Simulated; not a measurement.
NiO:
```xyz
4
Lattice="1.4619 0.8440 4.7256 -1.4619 0.8440 4.7256 0.0000 -1.6880 4.7256" Properties=species:S:1:pos:R:3 pbc="T T T"
Ni     0.0000     0.0000     0.0000
O      0.0000     0.0000    10.6325
Ni     0.0000     0.0000     7.0884
O      0.0000     0.0000     3.5442
```
Starting moments (μB, in the order of the atoms Ni O Ni O): 1.2 0.0 -1.2 0.0.

Relaxed with PBEsol. Independent-particle spectrum: no excitons, no local fields, no scissors shift; 0.1 eV broadening; ε₁ of the summed bands alone.

Question: Tabulate the dielectric function from PBEsol in a plane-wave PAW code.

Answer: 

```tsv
E (eV)	ε₁ xx	ε₂ xx	ε₁ zz	ε₂ zz
0.0	21.04	0.00	21.03	0.00
0.4	22.14	0.00	22.25	0.00
0.8	26.90	0.01	28.28	0.09
1.2	48.51	11.35	44.79	19.45
1.6	10.65	40.48	7.95	28.88
2.0	-10.27	32.46	2.37	24.66
2.4	-11.68	14.74	-11.69	19.00
2.8	-9.86	6.66	-9.98	6.58
3.2	-5.73	2.62	-5.69	2.57
3.6	-1.89	0.59	-1.63	0.49
4.0	0.48	1.17	0.75	1.22
4.4	1.95	1.68	2.23	1.92
4.8	2.06	2.24	2.24	2.40
5.2	2.45	2.36	2.54	2.51
5.6	2.66	2.53	2.62	2.67
6.0	2.85	3.06	3.09	3.03
6.4	3.34	3.97	3.21	4.34
6.8	2.55	4.42	2.72	4.42
7.2	0.41	3.83	0.69	4.25
7.6	1.28	2.83	1.09	2.92
8.0	1.61	2.98	1.52	3.06
8.4	0.96	3.43	0.88	3.45
8.8	0.60	2.49	0.56	2.51
9.2	0.91	1.87	0.85	1.91
9.6	1.44	1.55	1.34	1.55
10.0	1.76	1.40	1.64	1.33
10.4	2.50	1.49	2.54	1.23
10.8	3.14	1.85	3.49	1.81
11.2	4.03	3.23	4.10	3.74
11.6	2.31	4.33	2.13	4.09
12.0	1.46	4.53	1.47	4.39
```

Question: From ε at 2.9 eV (xx: -8.48 + 5.21i), find n, k, the normal reflectivity and the absorption coefficient.

Answer: n = 0.86, k = 3.036, R = 73 %, α = 2kE/ħc = 890000 cm⁻¹.

With all bands, ε∞ without local fields is 21.4 (xx = yy), 21.3 (zz). DFPT, with local fields, gives 22.0 (xx = yy), 22.7 (zz).

Space group R-3m (nearly rock salt). The cell lies within 0.08 Å of space group Fm-3m (rock salt), so the lower symmetry may be a remainder of the relaxation or due to the spin order. The PBEsol relaxation kept the symmetry of its start, as lowered by the spin order. The final state is antiferromagnetic, chosen from 5 collinear starts compared on coarse meshes (ties went to the first, and starts can fall back to one state), not a proven ground state. Textbook magnetic order: antiferromagnetic. No Hubbard U is applied.

Potentials: the earlier of the program's two PAW sets. The files were generated under PBE; for other functionals the program regenerates the frozen cores, and for LDA and PBEsol the local potential too.
